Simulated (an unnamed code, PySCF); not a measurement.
## HBF2 (SMILES FBF): values from several kinds of calculation

```
quantity                             value                                                                             level  conditions
--------------------------  --------------  --------------------------------------------------------------------------------  ----------
dipole moment                       0.81 D                                                             PBE/def2-TZVPD, PySCF         [1]
dipole moment                       0.93 D                                                            PBE0/def2-TZVPD, PySCF         [1]
highest occupied level            -9.17 eV                                                             PBE/def2-TZVPD, PySCF         [1]
highest occupied level           -10.92 eV                                                            PBE0/def2-TZVPD, PySCF         [1]
mean static polarisability      17.7 bohr³                                                             PBE/def2-TZVPD, PySCF         [1]
mean static polarisability      16.6 bohr³                                                            PBE0/def2-TZVPD, PySCF         [1]
orbital gap                        7.68 eV                                                             PBE/def2-TZVPD, PySCF         [1]
orbital gap                       10.46 eV                                                            PBE0/def2-TZVPD, PySCF         [1]
atomisation energy          410.8 kcal/mol  CCSD(T)/CBS(cc-pVQZ,cc-pV5Z) + [CCSDT(Q) - CCSD(T)]/cc-pVDZ + core + X2C, unnamed        [2]
```

[1] gas phase, geometry B3LYP-D3(BJ)/def2-TZVP. [2] electronic, to ground-state atoms. No spin-orbit coupling.

Each value carries the errors of the level beside it; levels differ from row to row.

The unnamed code is a quantum-chemistry and plane-wave program.
